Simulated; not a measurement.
An input:

Input:
```yaml
crystal:
  lattice:
    - [1.9266051038, 1.1123259753, 7.4023645777]
    - [-1.9266051038, 1.1123259753, 7.4023645777]
    - [0.0, -2.2246519506, 7.4023645777]
  atoms:
    - { symbol: Ba, position: [0.7329805802, 0.7329805802, 0.7329805802] }
    - { symbol: Ba, position: [0.2670194198, 0.2670194198, 0.2670194198] }
    - { symbol: N, position: [0.0, 0.0, 0.0] }
kpoints:
  mp_grid: { grid: [12, 12, 12] }
basis: { xc_grid: 2 }
hamiltonian:
  xc: lda
  pseudopotentials: { kind: paw }
scf:
  occupations: { method: gaussian, width: 0.05 }
relax:
  f_tol: 0.002
  max_steps: 60
  cell: { stress_tol: 0.008 }
output: { eigenvalues: true }
```

Problem. How many symmetry operations and irreducible k-points will the run report?

Solution. 12 operations, 189 of 1728 k-points.

Problem. With a cutoff of 420 eV, how many plane waves at Γ?

Solution. 1891.

It took around 100 core-seconds (rough) on shared server cores.

Space group R-3m. The first step of the workflow began from a Materials Project structure, measured or hypothetical; the Crystallography Open Database files this formula in space group No. 166, but the cells were not matched. Whether it is the stable phase at ambient conditions was not checked. The cell was relaxed with LDA under the symmetry of its start; its stability against distortions is not shown here. Scalar-relativistic: spin–orbit coupling is off unless named, which matters more the heavier the elements.

Potentials: the later of the program's two PAW sets.

The program is a plane-wave DFT code.
